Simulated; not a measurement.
A starting guess for Ta₂GeN:

```xyz
8
Lattice="2.9471 0.0000 0.0000 -1.4735 2.5523 0.0000 0.0000 0.0000 13.2104" Properties=species:S:1:pos:R:3 pbc="T T T"
Ge     0.0000     1.7015     9.9078
Ge     1.4735     0.8508     3.3026
Ta     0.0000     1.7015     1.1361
Ta     1.4735     0.8508     7.7413
Ta     1.4735     0.8508    12.0743
Ta     0.0000     1.7015     5.4691
N      0.0000     0.0000     0.0000
N      0.0000     0.0000     6.6052
```

What pressure and largest force component does DFT-PBEsol with PAW potentials find here?

35.8 GPa and 3.43 eV/Å.

Cell and atoms are relaxed under the start's symmetry. What changes?

The volume grows by 10.3 % and the energy changes by -253 meV/atom; space group P6_3/mmc. Structure at the end of this first relaxation, on a coarse k-mesh:
```xyz
8
Lattice="3.2280 0.0000 0.0000 -1.6140 2.7955 0.0000 0.0000 0.0000 12.1435" Properties=species:S:1:pos:R:3 pbc="T T T"
Ge     0.0000     1.8637     9.1076
Ge     1.6140     0.9318     3.0359
Ta     0.0000     1.8637     1.1186
Ta     1.6140     0.9318     7.1903
Ta     1.6140     0.9318    11.0249
Ta     0.0000     1.8637     4.9532
N      0.0000     0.0000     0.0000
N      0.0000     0.0000     6.0717
```

The start of the workflow was typed in or built on a structure type; neither database checked (COD, Materials Project) lists it. Its standing as an ambient phase is unchecked. The cell was relaxed with PBEsol under the symmetry of its start; its stability against distortions is not shown here. No spin polarisation was allowed. Spin–orbit coupling is left out wherever it is not named.

Potentials: the earlier of the program's two PAW sets. The files were generated under PBE; for other functionals the program regenerates the frozen cores, and for LDA and PBEsol the local potential too.
